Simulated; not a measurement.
ReW:
```
CELL_PARAMETERS angstrom
      3.11840     0.00000     0.00000
      0.00000     3.11840     0.00000
      0.00000     0.00000     3.11840
ATOMIC_POSITIONS crystal
  W  0.00000 0.00000 0.00000
  Re 0.50000 0.50000 0.50000
```

Relaxed with PBEsol. Special points in fractions of this cell's reciprocal vectors: Γ (0.000, 0.000, 0.000); X (0.000, 0.500, 0.000); M (0.500, 0.500, 0.000); R (0.500, 0.500, 0.500).

List the band energies nearest the Fermi level at these points for PBEsol with spin–orbit coupling in a plane-wave PAW code.

In eV from the Fermi level; about four levels below and three above (degenerate sets whole), none deeper than 8.9 eV; points with the same levels are listed once.

| k | below | above |
|---|---|---|
| Γ | -2.42 -2.42 -2.42 -2.42 -1.85 -1.85 | 1.42 1.42 1.42 1.42 |
| X | -0.76 -0.76 -0.03 -0.03 | 1.12 1.12 2.12 2.12 |
| M | -4.56 -4.56 -4.50 -4.50 | 0.06 0.06 0.07 0.07 |
| R | -3.47 -3.47 -3.47 -3.47 | 1.68 1.68 1.68 1.68 |

Space group Pm-3m (CsCl type). The cell is a constructed one: a structure type filled with these elements; neither database checked (COD, Materials Project) lists it. Whether it is the stable phase at ambient conditions was not checked. The cell was relaxed with PBEsol under the symmetry of its start; of distortions, only those at the zone centre were tested. No spin polarisation was allowed.

Potentials: the earlier of the program's two PAW sets. The files were generated under PBE; for other functionals the program regenerates the frozen cores, and for LDA and PBEsol the local potential too.
